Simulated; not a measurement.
One stationary structure of Be. Space group P6₃/mmc (No. 194), hcp (Mg type). Method: PBE (plane waves to 420 eV, PAW, scalar-relativistic).

```cif
data_Be2
_chemical_formula_sum 'Be2'
_space_group_name_H-M_alt 'P63/mmc'
_space_group_IT_number 194
_space_group_name_Hall '-P 6c 2c'
_cell_length_a 2.26442
_cell_length_b 2.26442
_cell_length_c 3.56077
_cell_angle_alpha 90.000
_cell_angle_beta 90.000
_cell_angle_gamma 120.000
loop_
_atom_site_label
_atom_site_type_symbol
_atom_site_symmetry_multiplicity
_atom_site_Wyckoff_symbol
_atom_site_fract_x
_atom_site_fract_y
_atom_site_fract_z
_atom_site_occupancy
Be1 Be 2 d 0.66667 0.33333 0.25000 1
```

Volume per atom: 7.91 Å³
Density: 1.89 g/cm³
Band gap: no gap (metallic)
Density of states at the Fermi level: about 0.038 states/eV/atom (0.05 eV Fermi–Dirac broadening, 23×23×13 k-mesh)
Shortest distances: Be–Be 2.21 Å
k-mesh: 23×23×13

No spin polarisation in the result.

It was reached from a disturbed copy of a P6/mmm (No. 191) cell, against which it lies -0.90 eV/atom.
